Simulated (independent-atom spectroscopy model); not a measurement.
## X-ray reflectivity of CaF₂ / Ag / MgO

Simulated: specular X-ray reflectivity by Parratt recursion with Névot-Croce roughness and Henke factors; no beam divergence or background; θ is the grazing angle of incidence, not 2θ. Photon energy 8047.8 eV; layers from the top.

| layer | density (g/cm³) | thickness (nm) | roughness of its top (nm) |
| --- | --- | --- | --- |
| CaF₂ | 3.14 | 2.63 | 0.39 |
| Ag | 9.78 | 3.36 | 0.88 |
| MgO | 3.58 | substrate | 0.66 |

```csv
θ (°),log₁₀ R
0.1,-0.02
0.15,-0.03
0.2,-0.04
0.25,-0.06
0.3,-0.28
0.35,-0.47
0.4,-0.66
0.45,-0.85
0.5,-1.05
0.55,-1.26
0.6,-1.49
0.65,-1.73
0.7,-1.99
0.75,-2.26
0.8,-2.54
0.85,-2.79
0.9,-2.99
0.95,-3.11
1,-3.18
1.05,-3.23
1.1,-3.30
1.15,-3.39
1.2,-3.52
1.25,-3.68
1.3,-3.90
1.35,-4.17
1.4,-4.53
1.45,-4.96
1.5,-5.22
1.55,-5.02
1.6,-4.77
1.65,-4.61
1.7,-4.53
1.75,-4.50
1.8,-4.52
1.85,-4.57
1.9,-4.66
1.95,-4.79
2,-4.94
2.05,-5.14
2.1,-5.38
2.15,-5.66
2.2,-5.94
2.25,-6.13
2.3,-6.13
2.35,-6.03
2.4,-5.95
2.45,-5.89
2.5,-5.88
2.55,-5.91
```

The reflectivity stays below one half from 0.35° on. Away from its ends the grid shows 2 minima deeper than 0.02 in log₁₀ R, and log₁₀ R is -5.9 at 2.55°.
